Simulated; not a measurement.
## CaV4Pd3O12, one structure, two calculations

Cell: a refined structure from the COD, its atoms then relaxed with PBE in this cell.

Space group Im-3 (No. 204); a = 7.4032 Å.

| site | Wyckoff | site symmetry | x | y | z |
| --- | --- | --- | --- | --- | --- |
| Ca | 2a | m-3. | 0.0000 | 0.0000 | 0.0000 |
| V | 8c | .-3. | 0.2500 | 0.2500 | 0.2500 |
| Pd | 6b | mmm.. | 0.5000 | 0.0000 | 0.0000 |
| O | 24g | m.. | 0.0000 | 0.2933 | 0.1842 |

One atom of each set is listed; the run and its k-mesh use a cell of 20 atoms with edges of 6.41, 6.41, 6.41 Å.

First run. Method: Kohn–Sham DFT, PBE, plane waves and PAW, scalar-relativistic, collinear spin, 420 eV cutoff, Γ-centred 7×7×7 k-points, Fermi–Dirac smearing 0.05 eV. Start moments as typed (μB): 1 on each V, none on the rest.

```tsv
site	V_zz (10²¹ V/m²)	η	m (μB)
V	-0.022	0.00	0.79
Pd	-19.05	0.18	0.09
O	-4.92	0.78	-0.03
```

Second run. The same atoms and settings, except that the functional is r2SCAN and the cutoff is 500 eV.

**Question.** What does the second run give?

**Answer.** 

```
site    V_zz     η  change of V_zz  m (μB)
   V    0.67  0.00           +0.69    0.88
  Pd  -19.75  0.10           -0.70    0.06
   O   -5.03  0.76           -0.11   -0.06
```

The largest change of V_zz is on Pd, from -19.05 to -19.75. In per cent, |V_zz| changes by +4 on Pd, +2 on O (all sites that start above 2). V_zz changes sign on V (same axis). Sites without a gradient aren't listed. The absolute magnetisation of the cell goes from 5.0 to 5.8 μB.

The run finds no gap above 0.1 eV (a metal, or nearly one), so the gradients can move by 10 % or more with the k-mesh. Without spin–orbit coupling (the program notes it for Pd) the gradients can shift by some per cent, and by up to a factor of two, as the program warns. Semilocal functionals can leave a metal where correlation in the d or f shell opens a gap in the real compound, and that would change the values at and beside V. With these PAW files V_zz is typically within 2 to 3 % of all-electron values, but misses above 10 % occur on Pd. All moments are parallel here, as the start or the cell imposes; many such compounds order antiparallel, where fields and spin densities carried over to other atoms largely cancel.
For the first run: The magnetic order is the one that the run reached from its start moments, not necessarily the measured one (the real compound may not order at all).
For the second run: The program didn't check the stability of this electronic state in full, so a lower one may lie near. The magnetic order is the one that the run reached from its start moments, not necessarily the measured one.

Cost: of two timed runs behind this (inputs of 20 atoms), the shorter took 4 min of wall time and the longer 4.9 min, on 2 threads of Intel Xeon at 2.5 GHz (Skylake/Cascade Lake). Launch command: `dft run input.yaml --threads 2 --pin off --max-ram 5120MiB --backend cpu --events-out ev --progress --plain --runs-dir out`. The hosts were shared, and the program was a development build.
